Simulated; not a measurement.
This is a single-point calculation with a plane-wave code on Mg₂TeS from a database structure; the level of theory is HSE06. The cell was relaxed with r2SCAN and then strained, so it isn't that functional's minimum.

```yaml
crystal:
  lattice:
    - [2.1374794344, 1.2340743268, 7.0421941831]
    - [-2.1374794344, 1.2340743268, 7.0421941831]
    - [0.0, -2.4681486536, 7.0421941831]
  atoms:
    - { symbol: Mg, position: [0.990855293, 0.990855293, 0.990855293] }
    - { symbol: Mg, position: [0.5102328377, 0.5102328377, 0.5102328377] }
    - { symbol: Te, position: [0.1228323263, 0.1228323263, 0.1228323263] }
    - { symbol: S, position: [0.626076873, 0.626076873, 0.626076873] }
kpoints:
  mp_grid: { grid: [6, 6, 6] }
  band_path:
    path:
      - [0.0, 0.0, 0.0]
      - [-0.5, -0.5, -0.5]
      - [-0.5, -0.187139379, -0.812860621]
      - [-0.187139379, 0.187139379, -0.5]
      - [0.0, 0.0, -0.5]
      - [0.0, 0.3435696895, -0.3435696895]
      - [-0.3435696895, 0.0, -0.6564303105]
      - [-0.5, 0.0, -0.5]
    npoints: 1
hamiltonian:
  xc: hse06
scf:
  occupations: { method: fixed }
  n_extra_bands: 5
output:
  forces: true
  stress: true
  eigenvalues: true
```

The output follows, shortened, with numbered blanks.
```
Pseudopotential: Mg, paw, valence charge 10, recommended cutoff 420 eV (normal)
Pseudopotential: Te, paw, valence charge 16, recommended cutoff 420 eV (normal)
Pseudopotential: S, paw, valence charge 6, recommended cutoff 420 eV (normal)
Functional definition: HSE06
Crystal: 4 atoms, lattice volume = 111.456 Å³
Basis set: ecut = 420 eV, 2147 PW (Γ), FFT grids on a1−a3, a2−a3, a3
Bands: 26, of which v1, the nominal top of the filled ones, is band 21 counted from 1 (20 counted from 0)
[1]
[warm-up without exact exchange]
SCF 1 stopped early in 3 iterations: F = -11733.973158 eV  dr2 = 3.93e-5
[exact exchange on]
Exchange kernel: α = 0.2500, screened, ω = 0.2079 Å⁻¹, Wigner–Seitz truncation, v(0) = 1046.8783 eV·Å³, q-mesh 6×6×6
SCF 2 stopped early in 7 iterations: F = -11739.933811 eV  dr2 = 4.50e-7
hybrid outer 1: dexx = +5.961e-3 eV, tail = 8.70e-5 eV
SCF 3 converged in 5 iterations: F = -11739.933736 eV  dr2 = 9.74e-10
hybrid outer 2: dexx = +2.904e-7 eV, tail = 2.49e-8 eV, Δε = 2.19e-3 eV, ΔF = 6.58e-4 eV/Å
hybrid SCF converged: 2 outer / 12 inner (+3 warm-up)
Free energy (F): -11739.933736 eV
[2]
--- Forces (eV/Å), atoms counted from 1 ---
  atom   1  Mg      0.00000      0.00000    -0.00464
  atom   2  Mg      0.00000      0.00000      0.00739
  atom   3  Te      0.00000      0.00000    -0.00451
  atom   4  S       0.00000      0.00000      0.00177
--- Stress (GPa, compression-positive) ---
       -0.072813       0.000000       0.000000
        0.000000      -0.072813       0.000000
        0.000000       0.000000      -0.024306
  P = ⅓ Tr σ = -0.0566 GPa (-0.566 kbar)
--- Band table (eV; the first three rows and the last of 32) ---
[3]
```

The rows of the band table are 0: (0, 0, 0) = Γ, 1: (0, 0, 1/6), 2: (0, 0, 1/3), 31: (-1/2, -1/2, -1/2) = T.

**Question.** Give the withheld lines. They hold the Fermi energy and the band table, the symmetry found.

**Answer.**
```
[1]
Symmetry: 6 space group operations
Space group: R3m (ITA 160)
[2]
Fermi energy:    4.263068 eV
[3]
  k-point 0: bands = […, -0.2396, 2.0953, 2.0953, 3.1785, 4.2631, 4.2631, 6.6019, 8.9564, 10.8054, 10.8054, …]
  k-point 1: bands = […, -0.0118, 1.4307, 1.9739, 2.9895, 3.1148, 3.9901, 7.4932, 9.5910, 10.2168, 10.6251, …]
  k-point 2: bands = […, 0.3186, 0.6873, 1.4497, 1.7524, 2.6296, 3.5327, 8.3416, 9.1066, 9.8649, 10.7587, …]
  k-point 31: bands = […, 0.9322, 1.3717, 2.1053, 2.1053, 4.2235, 4.2235, 7.8583, 9.2099, 10.1786, 11.1460, …]
```
The trailing digits, and the zero of the energies, depend on the potentials and thresholds.

HSE06 gives a direct gap of 2.34 eV at Γ. Edges are sought over the mesh and the listed points. The mean stress, -0.1 GPa, is small, and the program warns that its thresholds are loose for a hybrid's stress.

Run as `dft run input.yaml --threads 4 --pin off --max-ram 4608MiB --backend cpu --events-out ev --progress --plain --runs-dir out`.

**Question.** It ran on 4 threads of Arm Neoverse N1 (shared host), load about 0.8 per core. About how long did it take, and what peak of host memory did it reach?

**Answer.** About 5.8 min, with a peak of 2.9 GiB.

The values are computed, spin-unpolarised, and not measurements.

No spin-orbit coupling is included; it can move band edges with weight on the heavy atoms by tenths of an eV.
